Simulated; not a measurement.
CdIn2Se4:
```xyz
7
Lattice="5.7804 0.0000 0.0000 0.0000 5.7804 0.0000 0.0000 0.0000 5.9131" Properties=species:S:1:pos:R:3 pbc="T T T"
Cd     0.0000     0.0000     0.0000
In     2.8902     0.0000     2.9565
In     0.0000     2.8902     2.9565
Se     4.1812     1.5992     4.5604
Se     1.5992     1.5992     1.3526
Se     1.5992     4.1812     4.5604
Se     4.1812     4.1812     1.3526
```

Relaxed with PBEsol.

Problem. Give charges and volumes of the independent atoms from Bader basins, PBEsol (plane waves, PAW).

Solution. 

```
atom  Bader charge (e)  Bader volume (Å³)
----  ----------------  -----------------
Cd1              +0.64               22.6
In2              +0.98               21.9
Se4              -0.65               32.8
```

Space group P-42m. The workflow started from a Materials Project entry (that database holds measured and hypothetical structures alike); the Crystallography Open Database copy checked does not list it. With Cd and In taken as one species the cell is close to the higher symmetry P-43m, so it may be an ordered model of a mixed-site phase. Whether it is the stable phase at ambient conditions was not checked. Symmetry was held in the PBEsol relaxation; whether a distortion lowers the energy is not shown.

Potentials: the later of the program's two PAW sets.
